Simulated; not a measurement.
All numbers below come from an electronic-structure code, DFT PBE, scalar-relativistic, plane waves, PAW. All cells share a 420 eV cutoff and Γ-centred k meshes spaced about 0.3 Å⁻¹ or finer (0.25 for metals, 2π included). No spin polarisation in the final relaxations.

All energies are static (0 K, no zero-point motion). All come from trial cells, and lower structures may exist.

**Question.** Order these relaxed structures of B6As by energy, lowest first, with the energy over the lowest of them.
1. Space group P-3m1 (No. 164), trigonal, a = 6.350 Å, c = 4.317 Å. Around B on its first site lie 3 B at 1.70–1.72 Å, 2 B at 1.85 Å and 2 B at 2.01 Å; around B on its second site lie 1 B at 1.72 Å, 4 B at 1.84–1.85 Å and 1 As at 2.05 Å; As is surrounded by 3 B at 2.05 Å.
2. Space group Cm (No. 8), monoclinic, a = 8.824 Å, b = 6.059 Å, c = 5.323 Å, β = 114.1°. B on a site of symmetry 1 is surrounded by 6 B at 1.75–1.87 Å; B on a site of symmetry m is surrounded by 5 B at 1.77–1.87 Å and 1 As at 2.14 Å; B on a second site of symmetry m has 5 B at 1.76–1.81 Å and 1 As at 2.04 Å; As on its first site is surrounded by 6 B at 1.99–2.14 Å; 6 more sites not described.
3. Space group R-3m (No. 166), trigonal, a = 6.153 Å, c = 11.921 Å. Around B on its first site lie 6 B at 1.78–1.90 Å; B on its second site is surrounded by 5 B at 1.73–1.81 Å and 1 As at 2.01 Å; around As lie 3 B at 2.01 Å and 1 As at 2.41 Å.

**Answer.** 3 (0 meV/atom), 2 (184 meV/atom), 1 (537 meV/atom). Forms: 3 R-3m; 2 Cm; 1 P-3m1. Counting B atoms around As (those within 1.25 times the shortest such distance or 1.15 times the sum of covalent radii; a slash parts the counts of unlike sites): cell 3 has As 3; cell 2 has As 4/6; cell 1 has As 3. Cell 3 holds B–B bonds in all directions (shortest 1.73 Å) and As–As pairs (shortest 2.41 Å); cell 2 holds B–B bonds in all directions (shortest 1.74 Å); cell 1 holds B–B units of three or more atoms (shortest 1.70 Å).

With atoms moved at random, R-3m came back. Without a clear test, and held by symmetry: Cm and P-3m1.

Some structure types and database cells were kept out of the candidates from the start, so a known form may be missing.

Run times: 6 of the runs behind this (PBE cell relaxation; inputs of 14 atoms) took 42 s to 2.1 min of wall time each (median 85 s), on one thread of Intel Xeon at 2.7 GHz. Launch command: `dft run input.yaml --threads 1 --pin off --max-ram 2560MiB --backend cpu --events-out ev --progress --plain --runs-dir out`. The hosts were shared, and the program was a development build.
